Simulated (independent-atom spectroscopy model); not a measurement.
## Simulated characterisation of ZnGa₂Se₄

Density 5.104 g/cm³ (from a DFT-relaxed cell); formula mass 521 g/mol; mass fractions Zn 12.6 %, Ga 26.8 %, Se 60.7 %.

**Ion backscattering.** Simulated ion backscattering from a thin film (Rutherford cross sections with L'Ecuyer screening, mean atomic weights, no energy loss or resonances); ideal resolution, and atoms about as light as the ion give no peak.

Conditions: 2.3 MeV ⁴He ions, scattering angle 165°.

```csv
energy (keV),assignment,relative intensity,kinematic factor,cross section (b/sr)
1807,Zn,19.4,0.7858,0.902
1835,Ga,41.5,0.7977,0.964
1884,Se,100.0,0.8192,1.16
```

**Neutron scattering length density.** Calculated from tabulated bound coherent scattering lengths (real part) and cross sections, with absorption scaled as 1/v; nuclear scattering only.

Wavelength 6 Å.

| Property | Result |
| --- | --- |
| Scattering length density | 3.08 × 10⁻⁶ Å⁻² |
| Critical q | 0.0124 Å⁻¹ |
| Absorption coefficient | 1.05 cm⁻¹ |
| Incoherent coefficient | 0.00990 cm⁻¹ |
| N × coherent cross section (no crystal structure) | 0.291 cm⁻¹ |
| 1/e length, absorption and incoherent | 9.42 mm |
| X-ray scattering length density at Cu Kα (rₑNΣf₁, Henke) | 36.7 × 10⁻⁶ Å⁻² |
